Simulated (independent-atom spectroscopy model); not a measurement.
# Microprobe k-ratios of YSn₃

Material: YSn₃, density 7.274 g/cm³ (from a cell in the Crystallography Open Database). Simulated microprobe data: single-scattering Monte Carlo (8000 tracks, Dirac elastic cross sections, Joy-Luo stopping), k-ratios against notional pure-element standards, absorption on the way out, no fluorescence or Coster-Kronig feeding. H to Be give no line.

Beam 20 keV at normal incidence, take-off angle 40°.

```tsv
line	mass share (%)	k-ratio	k / mass fraction	escaping fraction	mean depth (nm)
Y Lα	20.0	0.157	0.79	0.54	400
Sn Lα	80.0	0.749	0.94	0.80	370
```

Run: 0.67 s of CPU time on 1 thread of Intel(R) Xeon(R) Processor @ 2.60GHz (shared host), peak memory 0.87 GiB. The time includes the standards where they had not yet been cached.
